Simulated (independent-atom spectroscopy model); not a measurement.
Calculated for a thin film: kinematic factor at the mean atomic weight, Rutherford cross section in the laboratory frame with L'Ecuyer screening, area = atoms × cross section. Energy loss, isotope splitting and nuclear resonances are left out, resolution is ideal, and atoms about as light as the ion give no peak. Conditions: 0.3 MeV ¹H ions, scattering angle 120°.

Task: Which composition gives this spectrum?

```
energy (keV)  relative intensity
       248.3                 6.6
       277.7                12.4
       295.4               100.0
```

In this model the signal per atom, relative to the largest, is 0.0110 for the peak at 248.3, 0.0622 for the peak at 277.7, 1.00 for the peak at 295.4.

A. KPt₃O₄
B. K₂PtO₆
C. K₃Pt₂O₄
D. K₂Pt₂O₇

Result: B. Assignments: 248.3 O, 277.7 K, 295.4 Pt. Intensity over signal per atom gives O 6.6/0.0110 ≈ 600, K 12.4/0.0622 ≈ 200, Pt 100.0/1.00 ≈ 100, in the ratio 6 : 2 : 1.
